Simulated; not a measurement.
A run. Input:

Input:
```yaml
crystal:
  lattice:
    - [3.2986577781, -2.0349430133, 0.0]
    - [3.2986577781, 2.0349430133, 0.0]
    - [0.0, 0.0, 8.0946283912]
  atoms:
    - { symbol: Cl, position: [0.6242527937, 0.3757472063, 0.391079109] }
    - { symbol: Cl, position: [0.8757472063, 0.1242527937, 0.891079109] }
    - { symbol: Cl, position: [0.1242527937, 0.8757472063, 0.108920891] }
    - { symbol: Cl, position: [0.3757472063, 0.6242527937, 0.608920891] }
kpoints:
  mp_grid: { grid: [8, 8, 4] }
basis: { xc_grid: 2 }
hamiltonian:
  xc: pbe
  dispersion: d3bj
  pseudopotentials: { kind: paw }
scf:
  occupations: { method: gaussian, width: 0.01 }
relax:
  f_tol: 0.01
  max_steps: 60
  cell: { stress_tol: 0.008 }
output: { eigenvalues: true }
```

Output (shortened):

```
Pseudopotential: Cl, paw, valence charge 7
Functional definition: PBE
Crystal: 4 atoms, lattice volume = 108.672 Å³
Basis set: ecut = 420 eV, 2135 PW (Γ), exchange–correlation on 54×54×120 points (8 copies of the dense FFT grid, shifted against one another)
Bands: 18, of which v1, the nominal top of the filled ones, is band 14 counted from 1 (13 counted from 0)
Symmetry: 8 space group operations
Space group: Cmce (ITA 64), of the structure as read, at distance tolerance 4.8e-5 Å
k-points: 63 of 256
SCF iter   1: F=—  HF=-4318.558080 eV  |F-HF|=—  |Δ(HF+E_count)|=         —  Δρ=1.53e-3  dr2=1.26e-3  ethr=1.77e-3  ⟨swp⟩=6.7  Hψ=6471  notcnv=0
preconditioner: auto → Resta (q_TF=auto, 2.176 Å⁻¹)
SCF iter   2: F=—  HF=-4318.559047 eV  |F-HF|=—  |Δ(HF+E_count)|=   9.67e-4  Δρ=8.82e-4  dr2=4.90e-4  ethr=4.50e-6  ⟨swp⟩=2.7  Hψ=2759  notcnv=0
SCF iter   3: F=—  HF=-4318.559070 eV  |F-HF|=—  |Δ(HF+E_count)|=   2.23e-5  Δρ=2.24e-4  dr2=5.38e-5  ethr=1.75e-6  ⟨swp⟩=2.0  Hψ=2269  notcnv=0
SCF iter   4: F=—  HF=-4318.559056 eV  |F-HF|=—  |Δ(HF+E_count)|=   1.41e-5  Δρ=9.31e-5  dr2=7.46e-6  ethr=1.92e-7  ⟨swp⟩=2.3  Hψ=1955  notcnv=0
SCF iter   5: F=—  HF=-4318.559055 eV  |F-HF|=—  |Δ(HF+E_count)|=   8.95e-8  Δρ=1.50e-5  dr2=3.08e-7  ethr=2.66e-8  ⟨swp⟩=3.0  Hψ=2388  notcnv=0
SCF iter   6: F=-4318.559056 eV  HF=-4318.559056 eV  |F-HF|=7.98e-9  |Δ(HF+E_count)|=   3.69e-7  Δρ=6.17e-6  dr2=3.81e-8  ethr=3.57e-10  ⟨swp⟩=5.0  Hψ=4894  notcnv=0
SCF 1 converged in 6 iterations: F = -4318.559056 eV  dr2 = 3.81e-8
relax step   1: F+E_penalty+E_count = -4318.55905579 eV  Δ(F+E_penalty+E_count) = +0.000e0 eV  max|allowed force component| = 2.590e-3 eV/Å  Δτ_max = 0.0000 Å  P = -0.006 GPa  Ω = 108.672 Å³  (6 SCF iters, dr2 threshold 1.00e-7 eV, accepted)
Crystal: 4 atoms, lattice volume = 108.672 Å³
iter 1 solved again at ethr=5.35e-7 eV; its pass at ethr=3.10e-3 eV (dr2=1.50e-4 eV) is discarded
SCF iter   1: F=—  HF=-4318.559053 eV  |F-HF|=—  |Δ(HF+E_count)|=         —  Δρ=6.10e-6  dr2=3.52e-8  ethr=5.35e-7  ⟨swp⟩=3.0  Hψ=9750  notcnv=0
preconditioner: auto → Resta (q_TF=auto, 2.176 Å⁻¹)
SCF iter   2: F=—  HF=-4318.559056 eV  |F-HF|=—  |Δ(HF+E_count)|=   2.69e-6  Δρ=3.12e-6  dr2=9.23e-9  ethr=1.26e-10  ⟨swp⟩=2.0  Hψ=2029  notcnv=0
SCF iter   3: F=—  HF=-4318.559056 eV  |F-HF|=—  |Δ(HF+E_count)|=   4.31e-9  Δρ=5.11e-7  dr2=4.34e-10  ethr=3.30e-11  ⟨swp⟩=2.3  Hψ=1950  notcnv=0
SCF iter   4: F=—  HF=-4318.559056 eV  |F-HF|=—  |Δ(HF+E_count)|=  6.62e-10  Δρ=1.87e-7  dr2=5.84e-11  ethr=1.55e-12  ⟨swp⟩=2.0  Hψ=1766  notcnv=0
SCF iter   5: F=—  HF=-4318.559056 eV  |F-HF|=—  |Δ(HF+E_count)|=  5.46e-11  Δρ=4.77e-8  dr2=3.36e-12  ethr=1.00e-12  ⟨swp⟩=1.7  Hψ=1584  notcnv=0
SCF iter   6: F=-4318.559056 eV  HF=-4318.559056 eV  |F-HF|=1.82e-12  |Δ(HF+E_count)|=  5.46e-12  Δρ=5.71e-9  dr2=1.99e-14  ethr=1.00e-12  ⟨swp⟩=5.0  Hψ=4645  notcnv=0
SCF 2 converged in 6 iterations: F = -4318.559056 eV  dr2 = 1.99e-14
relax step   2: F+E_penalty+E_count = -4318.55905581 eV  Δ(F+E_penalty+E_count) = -1.173e-8 eV  max|allowed force component| = 2.550e-3 eV/Å  Δτ_max = 0.0000 Å  P = -0.006 GPa  Ω = 108.672 Å³  stress off target by 7.04e-3 GPa  SCF on the basis re-selected at …
basis re-selected at this cell: Δ(F+E_penalty+E_count) = -1.173e-8 eV, ΔP = +0.000 GPa vs the last step
the relaxation is at rest under the 8 symmetry operations that the run kept from its start: a minimum is not shown …
SCF converged after 6 iterations
Free energy (F): -4318.559056 eV
Harris-Foulkes:  -4318.559056 eV  (|F-HF|=1.82e-12)
Internal energy: -4318.559056 eV  (E = F + TS)
E sigma→0 (E₀):  -4318.559056 eV
Fermi energy:    2.156849 eV
--- Per-component energies (eV) ---
  E_band       = -134.616938
  E_kinetic    = 638.853809
  E_local      = -1067.846169  (includes V_loc(G=0)·N_el)
  E_nonlocal   = 114.716392
  E_hartree    = 324.387043
  E_xc         = -424.891678
  E_vxc        = -483.164005  (∫ρ·V_xc dr)
  E_paw        = -2635.661678  (= ΣΔE_a)
  E_vpaw       = 14.048582  (= ΣTr[D̂ρ^β])
  E_aug_tail   = 0.000367  (compensation charges beyond the density's cutoff)
  E_ewald      = -1267.465646
  E_disp       = -0.651496  (pairwise vdW)
  E_smearing   =  0.000000  (= −TS)
  E_closure    =  0.000000  (closes the sum)
  Σ components = -4318.559056   (vs F -4318.559056, Δ=0.00e0)
  [band-id]    e_kinetic+e_local+e_nonlocal+2·e_hartree+e_vxc+e_vpaw+e_augmentation_tail = -134.616938   (vs E_band -134.616938, Δ=-3.00e-7)
--- Forces (eV/Å), atoms counted from 1 ---
  atom   1  Cl     0.00000000    -0.00005883     0.00255017
  atom   2  Cl     0.00000000     0.00005883     0.00255017
  atom   3  Cl     0.00000000    -0.00005883    -0.00255017
  atom   4  Cl     0.00000000     0.00005883    -0.00255017
  max |Σ_I F_I| component: 1.39e-17 eV/Å
--- Stress (GPa, compression-positive) ---
       -0.005441       0.000000       0.000000
        0.000000      -0.006562       0.000000
        0.000000       0.000000      -0.007039
  P = ⅓ Tr σ = -0.0063 GPa (-0.063 kbar)
--- Band table (eV; the first three rows and the last of 63) ---
  k-point 0: bands = ["-15.6642", "-15.3036", "-11.9825", "-11.0198", "-4.6249", "-3.2387", "-1.5470", "-1.4036", "-1.3101", "-1.1330", "0.0718", "0.6919", "0.8484", "1.0619", "3.2518", "4.1110", "7.8885", "8.2042"]
  k-point 1: bands = ["-15.6184", "-15.3649", "-11.8431", "-11.1659", "-4.4421", "-3.4879", "-1.4609", "-1.2938", "-1.2863", "-1.1613", "0.0625", "0.5436", "0.8822", "1.0329", "3.3443", "3.9444", "8.0552", "8.3232"]
  k-point 2: bands = ["-15.4992", "-15.4992", "-11.5078", "-11.5078", "-3.9912", "-3.9912", "-1.2910", "-1.2910", "-1.2260", "-1.2260", "0.2290", "0.2290", "0.9600", "0.9600", "3.6094", "3.6094", "8.3274", "8.3274"]
  k-point 62: bands = ["-15.3204", "-15.3204", "-11.3916", "-11.3916", "-3.9476", "-3.9476", "-2.6812", "-2.6812", "-1.5429", "-1.5429", "0.1420", "0.1420", "0.3176", "0.3176", "3.5668", "3.5668", "10.0226", "10.0226"]
--- Relaxed structure (1 steps of the walk, 1 accepted, 1 SCFs on fresh bases) ---
  F+E_penalty+E_count = -4318.55905581 eV   max|allowed force component| = 2.550e-3 eV/Å   (the final SCF, on the basis selected at the relaxed cell)
  cell:  # Å, volume = 108.6717 Å³
    - [3.2986577781, -2.0349430133, 0.0]
    - [3.2986577781, 2.0349430133, 0.0]
    - [0.0, 0.0, 8.0946283912]
  atoms:
    - { symbol: Cl, position: [0.6242527937, 0.3757472063, 0.391079109] }
    - { symbol: Cl, position: [0.8757472063, 0.12425279369999992, 0.891079109] }
    - { symbol: Cl, position: [0.12425279369999992, 0.8757472063, 0.108920891] }
    - { symbol: Cl, position: [0.3757472063, 0.6242527937, 0.608920891] }
```

Cost: about 26 core-seconds (a rough figure) on shared cores.

The cell was relaxed with PBE+D3(BJ) under the symmetry of its start. The substance is a gas or liquid at ambient conditions; this is its low-temperature solid.

Potentials: the later of the program's two PAW sets.

The program is a plane-wave DFT code.
